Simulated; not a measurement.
A run. Input:

Input:
```yaml
crystal:
  lattice:
    - [3.8863166894, 0.0, 0.0]
    - [-1.9431583447, 3.3656489802, 0.0]
    - [0.0, 0.0, 16.3335362853]
  atoms:
    - { symbol: Mg, position: [0.3333333333, 0.6666666667, 0.5975324411] }
    - { symbol: Mg, position: [0.6666666667, 0.3333333333, 0.4024675589] }
    - { symbol: Al, position: [0.3333333333, 0.6666666667, 0.1753437079] }
    - { symbol: Al, position: [0.6666666667, 0.3333333333, 0.8246562921] }
    - { symbol: Se, position: [0.6666666667, 0.3333333333, 0.1110374137] }
    - { symbol: Se, position: [0.3333333333, 0.6666666667, 0.8889625863] }
    - { symbol: Se, position: [0.6666666667, 0.3333333333, 0.6845840526] }
    - { symbol: Se, position: [0.3333333333, 0.6666666667, 0.3154159474] }
    - { symbol: Se, position: [0.0, 0.0, 0.5] }
kpoints:
  mp_grid: { grid: [8, 8, 2] }
hamiltonian:
  xc: r2scan
  pseudopotentials: { kind: paw }
scf:
  occupations: { method: gaussian, width: 0.01 }
relax:
  f_tol: 0.01
  max_steps: 60
  cell: { stress_tol: 0.008 }
output: { eigenvalues: true }
```

Output (shortened):

```
Pseudopotential: Mg, paw, valence charge 10
Pseudopotential: Al, paw, valence charge 3
Pseudopotential: Se, paw, valence charge 16
Functional definition: r2SCAN
Crystal: 9 atoms, lattice volume = 213.642 Å³
Basis set: ecut = 500 eV, 5381 PW (Γ), exchange–correlation on 120×120×480 points (64 copies of the dense FFT grid, shifted against one another)
Bands: 64, of which v1, the nominal top of the filled ones, is band 53 counted from 1 (52 counted from 0)
Symmetry: 12 space group operations
Space group: P-3m1 (ITA 164), of the structure as read, at distance tolerance 6.0e-5 Å
k-points: 20 of 128
SCF iter   1: F=—  HF=-32335.062319 eV  |F-HF|=—  |Δ(HF+E_count)|=         —  Δρ=5.33e-3  dr2=1.70e-1  dr2_τ=4.21e-2  ethr=1.77e-3  ⟨swp⟩=7.0  Hψ=4939  notcnv=0  defer=2
preconditioner: auto → Resta (q_TF=auto, 2.428 Å⁻¹)
SCF iter   2: F=—  HF=-32335.173878 eV  |F-HF|=—  |Δ(HF+E_count)|=   1.12e-1  Δρ=2.81e-3  dr2=2.64e-2  dr2_τ=3.89e-4  ethr=1.61e-4  ⟨swp⟩=2.5  Hψ=2012  notcnv=0  defer=103
SCF iter   3: F=—  HF=-32335.170475 eV  |F-HF|=—  |Δ(HF+E_count)|=   3.40e-3  Δρ=1.13e-3  dr2=4.15e-3  dr2_τ=7.22e-5  ethr=2.49e-5  ⟨swp⟩=2.4  Hψ=1616  notcnv=0  defer=103
SCF iter   4: F=—  HF=-32335.170335 eV  |F-HF|=—  |Δ(HF+E_count)|=   1.39e-4  Δρ=3.37e-4  dr2=2.59e-4  dr2_τ=8.30e-6  ethr=3.91e-6  ⟨swp⟩=2.4  Hψ=1692  notcnv=0  defer=103
SCF iter   5: F=—  HF=-32335.170329 eV  |F-HF|=—  |Δ(HF+E_count)|=   6.89e-6  Δρ=1.02e-4  dr2=3.04e-5  dr2_τ=1.00e-6  ethr=2.44e-7  ⟨swp⟩=2.0  Hψ=1997  notcnv=0  defer=103
SCF iter   6: F=—  HF=-32335.170200 eV  |F-HF|=—  |Δ(HF+E_count)|=   1.28e-4  Δρ=2.81e-5  dr2=2.46e-6  dr2_τ=4.03e-8  ethr=2.86e-8  ⟨swp⟩=2.0  Hψ=2216  notcnv=0  defer=103
SCF iter   7: F=—  HF=-32335.170202 eV  |F-HF|=—  |Δ(HF+E_count)|=   1.32e-6  Δρ=1.08e-5  dr2=3.49e-7  dr2_τ=6.57e-9  ethr=2.32e-9  ⟨swp⟩=2.0  Hψ=2197  notcnv=0  defer=103
SCF iter   8: F=-32335.170202 eV  HF=-32335.170202 eV  |F-HF|=6.78e-8  |Δ(HF+E_count)|=   2.29e-7  Δρ=3.82e-6  dr2=8.66e-8  dr2_τ=2.39e-9  ethr=9.43e-11  ⟨swp⟩=10.7  Hψ=6185  notcnv=0
SCF 1 converged in 8 iterations: F = -32335.170202 eV  dr2 = 8.66e-8
relax step   1: F+E_penalty+E_count = -32335.17020166 eV  Δ(F+E_penalty+E_count) = +0.000e0 eV  max|allowed force component| = 1.425e-2 eV/Å  Δτ_max = 0.0000 Å  P = -0.006 GPa  Ω = 213.642 Å³  (8 SCF iters, dr2 threshold 1.00e-7 eV, accepted)
Crystal: 9 atoms, lattice volume = 213.586 Å³
iter 1 solved again at ethr=1.75e-8 eV; its pass at ethr=3.10e-3 eV (dr2=1.85e-5 eV) is discarded
SCF iter   1: F=—  HF=-32335.170343 eV  |F-HF|=—  |Δ(HF+E_count)|=         —  Δρ=6.74e-5  dr2=1.87e-5  dr2_τ=1.40e-5  ethr=1.75e-8  ⟨swp⟩=2.8  Hψ=4980  notcnv=0
preconditioner: auto → Resta (q_TF=auto, 2.428 Å⁻¹)
SCF iter   2: F=—  HF=-32335.170347 eV  |F-HF|=—  |Δ(HF+E_count)|=   3.94e-6  Δρ=3.52e-5  dr2=1.74e-6  dr2_τ=4.30e-8  ethr=1.75e-8  ⟨swp⟩=2.0  Hψ=1640  notcnv=0
SCF iter   3: F=—  HF=-32335.170216 eV  |F-HF|=—  |Δ(HF+E_count)|=   1.31e-4  Δρ=1.27e-5  dr2=2.66e-7  dr2_τ=3.49e-9  ethr=1.64e-9  ⟨swp⟩=2.0  Hψ=1479  notcnv=0
SCF iter   4: F=—  HF=-32335.170216 eV  |F-HF|=—  |Δ(HF+E_count)|=   7.06e-8  Δρ=2.34e-6  dr2=1.52e-8  dr2_τ=4.25e-10  ethr=2.51e-10  ⟨swp⟩=2.0  Hψ=2100  notcnv=0
SCF iter   5: F=-32335.170216 eV  HF=-32335.170216 eV  |F-HF|=1.16e-10  |Δ(HF+E_count)|=   2.47e-9  Δρ=1.07e-6  dr2=2.51e-9  dr2_τ=6.95e-11  ethr=1.20e-11  ⟨swp⟩=5.2  Hψ=4327  notcnv=0
SCF 2 converged in 5 iterations: F = -32335.170216 eV  dr2 = 2.51e-9
relax step   2: F+E_penalty+E_count = -32335.17021578 eV  Δ(F+E_penalty+E_count) = -1.411e-5 eV  max|allowed force component| = 2.977e-3 eV/Å  Δτ_max = 0.0016 Å  P = +0.007 GPa  Ω = 213.586 Å³  energy of the carried Pulay correction = +3.204e-6 eV  (5 SCF …
Crystal: 9 atoms, lattice volume = 213.545 Å³
iter 1 solved again at ethr=3.13e-8 eV; its pass at ethr=3.10e-3 eV (dr2=3.32e-5 eV) is discarded
SCF iter   1: F=—  HF=-32335.170344 eV  |F-HF|=—  |Δ(HF+E_count)|=         —  Δρ=1.31e-4  dr2=3.14e-5  dr2_τ=3.50e-5  ethr=3.13e-8  ⟨swp⟩=3.0  Hψ=4246  notcnv=0
preconditioner: auto → Resta (q_TF=auto, 2.428 Å⁻¹)
SCF iter   2: F=—  HF=-32335.170351 eV  |F-HF|=—  |Δ(HF+E_count)|=   6.99e-6  Δρ=7.90e-5  dr2=7.63e-6  dr2_τ=1.49e-7  ethr=2.96e-8  ⟨swp⟩=2.0  Hψ=1731  notcnv=0
SCF iter   3: F=—  HF=-32335.170224 eV  |F-HF|=—  |Δ(HF+E_count)|=   1.27e-4  Δρ=2.50e-5  dr2=1.11e-6  dr2_τ=2.95e-8  ethr=7.19e-9  ⟨swp⟩=2.2  Hψ=1700  notcnv=0
SCF iter   4: F=—  HF=-32335.170224 eV  |F-HF|=—  |Δ(HF+E_count)|=   3.95e-7  Δρ=4.50e-6  dr2=6.56e-8  dr2_τ=1.88e-9  ethr=1.05e-9  ⟨swp⟩=3.0  Hψ=2532  notcnv=0
SCF iter   5: F=—  HF=-32335.170224 eV  |F-HF|=—  |Δ(HF+E_count)|=   1.46e-8  Δρ=1.70e-6  dr2=4.77e-9  dr2_τ=1.49e-10  ethr=6.19e-11  ⟨swp⟩=2.0  Hψ=2300  notcnv=0
SCF iter   6: F=-32335.170225 eV  HF=-32335.170225 eV  |F-HF|=4.37e-11  |Δ(HF+E_count)|=   5.04e-9  Δρ=4.91e-7  dr2=7.95e-10  dr2_τ=1.89e-11  ethr=1.05e-12  ⟨swp⟩=4.5  Hψ=4418  notcnv=0
SCF 3 converged in 6 iterations: F = -32335.170225 eV  dr2 = 7.95e-10
relax step   3: F+E_penalty+E_count = -32335.17022450 eV  Δ(F+E_penalty+E_count) = -8.725e-6 eV  max|allowed force component| = 1.374e-3 eV/Å  Δτ_max = 0.0020 Å  P = +0.001 GPa  Ω = 213.545 Å³  energy of the carried Pulay correction = +5.519e-6 eV  (6 SCF …
Crystal: 9 atoms, lattice volume = 213.545 Å³
iter 1 solved again at ethr=7.33e-8 eV; its pass at ethr=3.10e-3 eV (dr2=7.77e-5 eV) is discarded
SCF iter   1: F=—  HF=-32335.170348 eV  |F-HF|=—  |Δ(HF+E_count)|=         —  Δρ=8.75e-7  dr2=1.20e-9  dr2_τ=1.49e-10  ethr=7.33e-8  ⟨swp⟩=3.7  Hψ=8361  notcnv=0
preconditioner: auto → Resta (q_TF=auto, 2.428 Å⁻¹)
SCF iter   2: F=—  HF=-32335.170219 eV  |F-HF|=—  |Δ(HF+E_count)|=   1.29e-4  Δρ=5.25e-7  dr2=3.87e-10  dr2_τ=7.39e-11  ethr=1.13e-12  ⟨swp⟩=3.6  Hψ=3076  notcnv=0
SCF iter   3: F=—  HF=-32335.170219 eV  |F-HF|=—  |Δ(HF+E_count)|=  1.46e-11  Δρ=3.15e-7  dr2=1.77e-10  dr2_τ=5.35e-12  ethr=1.00e-12  ⟨swp⟩=2.0  Hψ=1380  notcnv=0
SCF iter   4: F=—  HF=-32335.170219 eV  |F-HF|=—  |Δ(HF+E_count)|=  1.53e-10  Δρ=9.36e-8  dr2=1.29e-11  dr2_τ=1.49e-12  ethr=1.00e-12  ⟨swp⟩=2.0  Hψ=1425  notcnv=0
SCF iter   5: F=—  HF=-32335.170219 eV  |F-HF|=—  |Δ(HF+E_count)|=  3.64e-12  Δρ=6.41e-8  dr2=5.00e-12  dr2_τ=5.56e-13  ethr=1.00e-12  ⟨swp⟩=1.0  Hψ=1280  notcnv=0
SCF iter   6: F=-32335.170219 eV  HF=-32335.170219 eV  |F-HF|=1.46e-11  |Δ(HF+E_count)|=  3.64e-12  Δρ=2.71e-8  dr2=6.93e-13  dr2_τ=6.33e-14  ethr=1.00e-12  ⟨swp⟩=4.8  Hψ=4641  notcnv=0
SCF 4 converged in 6 iterations: F = -32335.170219 eV  dr2 = 6.93e-13
relax step   4: F+E_penalty+E_count = -32335.17021903 eV  Δ(F+E_penalty+E_count) = +5.476e-6 eV  max|allowed force component| = 1.383e-3 eV/Å  Δτ_max = 0.0000 Å  P = +0.001 GPa  Ω = 213.545 Å³  stress off target by 5.10e-3 GPa  SCF on the basis re-selected at …
basis re-selected at this cell: Δ(F+E_penalty+E_count) = +5.476e-6 eV, ΔP = +0.000 GPa vs the last step
the relaxation is at rest under the 12 symmetry operations that the run kept from its start: a minimum is not shown …
SCF converged after 6 iterations
Stability not checked: this state was not tested for a lower state beside it, because too few of the mixer's solves of this state at the end of the SCF gave a …
Free energy (F): -32335.170219 eV
Harris-Foulkes:  -32335.170219 eV  (|F-HF|=1.46e-11)
Internal energy: -32335.170219 eV  (E = F + TS)
E sigma→0 (E₀):  -32335.170219 eV
Fermi energy:    7.013182 eV
--- Per-component energies (eV) ---
  E_band       = -2777.542730
  E_kinetic    = 798.274752
  E_local      = -19724.974912  (includes V_loc(G=0)·N_el)
  E_nonlocal   = -2770.727505
  E_hartree    = 9308.934245
  E_xc         = -623.988936
  E_vxc        = -675.721529  (∫ρ·V_xc dr)
  E_paw        = -11161.953483  (= ΣΔE_a)
  E_vpaw       = 944.156426  (= ΣTr[D̂ρ^β])
  E_aug_tail   = -0.001047  (compensation charges beyond the density's cutoff)
  E_vtau       = 33.582613  (kinetic-family band-sum trace: ∫τ·v_τ [+ j·A + Jᵃ·Aᵃ] dr)
  E_ewald      = -8151.736850
  E_core_change = -8.996484  (= ΣΔE_core)
  E_smearing   =  0.000000  (= −TS)
  E_closure    = 0.000000  (closes the sum)
  Σ components = -32335.170219   (vs F -32335.170219, Δ=0.00e0)
  [band-id]    e_kinetic+e_local+e_nonlocal+2·e_hartree+e_vxc+e_vpaw+e_augmentation_tail+e_vtau = -2777.542712   (vs E_band -2777.542730, Δ=1.82e-5)
--- Forces (eV/Å), atoms counted from 1 ---
  atom   1  Mg     0.00000000     0.00000000    -0.00138252
  atom   2  Mg     0.00000000     0.00000000     0.00138252
  atom   3  Al     0.00000000     0.00000000     0.00002165
  atom   4  Al     0.00000000     0.00000000    -0.00002165
  atom   5  Se     0.00000000     0.00000000     0.00071974
  atom   6  Se     0.00000000     0.00000000    -0.00071974
  atom   7  Se     0.00000000     0.00000000     0.00120069
  atom   8  Se     0.00000000     0.00000000    -0.00120069
  atom   9  Se     0.00000000     0.00000000     0.00000000
  max |Σ_I F_I| component: 1.85e-17 eV/Å
--- Stress (GPa, compression-positive) ---
        0.003479       0.000000       0.000000
        0.000000       0.003479       0.000000
        0.000000       0.000000      -0.005100
  P = ⅓ Tr σ = 0.0006 GPa (0.006 kbar)
--- Band table (eV; the first three rows and the last of 20) ---
  k-point 0: bands = ["-71.9167", "-71.9166", "-42.4094", "-42.4094", "-42.4094", "-42.4094", "-42.3485", "-42.3485", "-42.3485", "-42.3485", "-42.3269", "-42.3269", "-40.9732", "-40.9732", "-40.9372", "-40.9372", "-40.9372", "-40.9372", "-40.8506", …
  k-point 1: bands = ["-71.9167", "-71.9166", "-42.4094", "-42.4094", "-42.4094", "-42.4094", "-42.3485", "-42.3485", "-42.3485", "-42.3485", "-42.3269", "-42.3269", "-40.9732", "-40.9732", "-40.9372", "-40.9372", "-40.9372", "-40.9372", "-40.8506", …
  k-point 2: bands = ["-71.9167", "-71.9166", "-42.4094", "-42.4094", "-42.4093", "-42.4093", "-42.3485", "-42.3485", "-42.3485", "-42.3485", "-42.3268", "-42.3268", "-40.9732", "-40.9732", "-40.9372", "-40.9372", "-40.9372", "-40.9372", "-40.8506", …
  k-point 19: bands = ["-71.9166", "-71.9166", "-42.4092", "-42.4092", "-42.4090", "-42.4090", "-42.3486", "-42.3486", "-42.3486", "-42.3485", "-42.3265", "-42.3265", "-40.9729", "-40.9729", "-40.9374", "-40.9374", "-40.9373", "-40.9373", "-40.8504", …
--- Relaxed structure (3 steps of the walk, 3 accepted, 1 SCFs on fresh bases) ---
  F+E_penalty+E_count = -32335.17021903 eV   max|allowed force component| = 1.383e-3 eV/Å   (the final SCF, on the basis selected at the relaxed cell)
  cell:  # Å, volume = 213.5454 Å³
    - [3.8862667469825922, 0.0, 0.0]
    - [-1.9431333734912961, 3.365605728769636, 0.0]
    - [0.0, 0.0, 16.326544675067026]
  atoms:
    - { symbol: Mg, position: [0.3333333333333333, 0.6666666666666666, 0.5975872262640984] }
    - { symbol: Mg, position: [0.6666666666666666, 0.3333333333333333, 0.4024127737359018] }
    - { symbol: Al, position: [0.3333333333333333, 0.6666666666666666, 0.17524530981957956] }
    - { symbol: Al, position: [0.6666666666666666, 0.3333333333333333, 0.8247546901804206] }
    - { symbol: Se, position: [0.6666666666666666, 0.3333333333333333, 0.11091146701499917] }
    - { symbol: Se, position: [0.3333333333333333, 0.6666666666666666, 0.8890885329850009] }
    - { symbol: Se, position: [0.6666666666666666, 0.3333333333333333, 0.6845802300050664] }
    - { symbol: Se, position: [0.3333333333333333, 0.6666666666666666, 0.3154197699949337] }
    - { symbol: Se, position: [0.0, 0.0, 0.5] }
```

Cost: roughly 90 core-seconds on shared cores.

The first step of the workflow began from a Materials Project structure, measured or hypothetical; the Crystallography Open Database copy checked does not list it. Whether it is the stable phase at ambient conditions was not checked. The cell was relaxed with r²SCAN under the symmetry of its start; its stability against distortions is not shown here. A crystal of weakly bound layers computed without a dispersion correction: the cell and the soft elastic constants depend strongly on that. Scalar-relativistic: spin–orbit coupling is off unless named, which matters more the heavier the elements.

Potentials: the later of the program's two PAW sets.

The program is a plane-wave DFT code.
